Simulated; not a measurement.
BP:
```
CELL_PARAMETERS angstrom
      0.00000     2.26832     2.26832
      2.26832     0.00000     2.26832
      2.26832     2.26832     0.00000
ATOMIC_POSITIONS crystal
  P  0.75000 0.75000 0.75000
  B  0.00000 0.00000 0.00000
```

Relaxed with r²SCAN.

Task: Give charges and volumes of the independent atoms from Bader basins, DFT-r²SCAN with PAW potentials.

Result: 

| atom | Bader charge (e) | Bader volume (Å³) |
|---|---|---|
| P1 | -0.64 | 16.9 |
| B2 | +0.64 | 6.5 |

Space group F-43m (zinc blende). Symmetry was held in the r²SCAN relaxation; phonons on a q-mesh show no instability.

Potentials: the later of the program's two PAW sets.
